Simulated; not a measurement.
ZnGeO3:
```yaml
crystal:
  lattice:
    - [2.48321, 1.43368, 4.61683]
    - [-2.48321, 1.43368, 4.61683]
    - [0.00000, -2.86736, 4.61683]
  atoms:
    - { symbol: Zn, position: [0.36751, 0.36751, 0.36751] }
    - { symbol: Zn, position: [0.63249, 0.63249, 0.63249] }
    - { symbol: Ge, position: [0.15637, 0.15637, 0.15637] }
    - { symbol: Ge, position: [0.84363, 0.84363, 0.84363] }
    - { symbol: O, position: [0.78531, 0.04717, 0.43870] }
    - { symbol: O, position: [0.21469, 0.95283, 0.56130] }
    - { symbol: O, position: [0.04717, 0.43870, 0.78531] }
    - { symbol: O, position: [0.95283, 0.56130, 0.21469] }
    - { symbol: O, position: [0.43870, 0.78531, 0.04717] }
    - { symbol: O, position: [0.56130, 0.21469, 0.95283] }
```

Relaxed with r²SCAN.

Problem. Give charges and volumes of the independent atoms from Bader basins, with the unnamed program at the r²SCAN level (PAW).

Solution. 

```tsv
atom	Bader charge (e)	Bader volume (Å³)
Zn1	+1.39	9.0
Ge3	+2.52	6.1
O5	-1.30	11.4
```

Space group R-3. The workflow started from a Materials Project entry (that database holds measured and hypothetical structures alike); the Crystallography Open Database copy checked does not list it. Whether it is the stable phase at ambient conditions was not checked. The r²SCAN relaxation kept the symmetry of its start; whether a distortion lowers the energy is not shown.

Potentials: the later of the program's two PAW sets.
